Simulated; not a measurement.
**BeS, first-principles data**

BeS:
```
CELL_PARAMETERS angstrom
      5.80959     0.00000     0.00000
      0.00000     3.44433     0.00000
      0.00000     0.00000     5.90794
ATOMIC_POSITIONS crystal
  Be 0.14377 0.25000 0.40402
  Be 0.35623 0.75000 0.90402
  Be 0.85623 0.75000 0.59598
  Be 0.64377 0.25000 0.09598
  S  0.77814 0.25000 0.41798
  S  0.72186 0.75000 0.91798
  S  0.22186 0.75000 0.58202
  S  0.27814 0.25000 0.08202
```

Space group Pnma (No. 62); conventional cell a = 5.810 Å, b = 3.444 Å, c = 5.908 Å, α = 90.00°, β = 90.00°, γ = 90.00°.

Method: DFT-LDA with PAW potentials. Structure relaxed to zero pressure with the same functional. Other levels are named where they apply.

### Cell and energy

```yaml
volume_per_atom: 14.78 Å³
density: 2.31 g/cm³
Formation energy from the elements (no fitted shifts): -1.02 eV/atom
```

### Electronic structure

```yaml
band_gap: 3.45 eV (indirect)
valence_band_maximum: on the Y–Γ line, 94 % of the way from Y (k = 0.000, -0.031, 0.000 in fractions of the reciprocal vectors)
conduction_band_minimum: on the Y–Γ line, 26 % of the way from Y (k = 0.000, 0.372, 0.000 in fractions of the reciprocal vectors) (2 equivalent valleys)
smallest_direct_gap_on_the_standard_path: 3.77 eV
electron_effective_mass: 0.42, 0.52, 0.67 mₑ (principal values)
hole_effective_mass: 0.29, 1.8, 15 mₑ (principal values)
```

### Mechanics

```yaml
Bulk modulus (Birch–Murnaghan fit): 42.1 GPa
Pressure derivative B′: 7.7
Elastic constants (relaxed ions, GPa): C11 = 47.8, C22 = 174, C33 = 164, C12 = 16.5, C13 = 19.9, C23 = 57.9, C44 = 55.4, C55 = 49.4, C66 = 23.9
mechanical_stability: stable (all eigenvalues of C positive)
hill_bulk_and_shear_moduli: 52.3 and 41.0 GPa
Young's modulus: 97.6 GPa
Poisson's ratio: 0.19
debye_temperature_from_the_elastic_constants: 564 K
```

### Dielectric response

```yaml
Electronic dielectric constant ε∞ (DFPT): 4.98 (xx), 5.23 (yy), 5.17 (zz)
Static dielectric constant ε0 (ions relaxed, cell fixed): 7.97 (xx), 6.95 (yy), 6.83 (zz)
Born charges (a third of the trace): Be +1.57, S -1.57 e
```

### Phonons

```yaml
Highest zone-centre frequency (without LO–TO term): 656 cm^-1
zone_centre_stability: no imaginary mode at Γ
dynamical_stability_on_the_path: stable (no imaginary branch)
zero_point_energy: 72.6 meV/atom
Vibrational entropy at 300 K: 16.8 J/(K·mol of atoms)
```

The start of the workflow was typed in or built on a structure type; neither database checked (COD, Materials Project) lists it. COD files the formula under space group No. 216. Its standing as an ambient phase is unchecked. The LDA relaxation kept the symmetry of its start. The volume moved by 19 % from the start of the relaxation. The references are the lowest solids computed at this level, not always the standard phases.

Potentials: the earlier of the program's two PAW sets. The files were generated under PBE; for other functionals the program regenerates the frozen cores, and for LDA and PBEsol the local potential too.
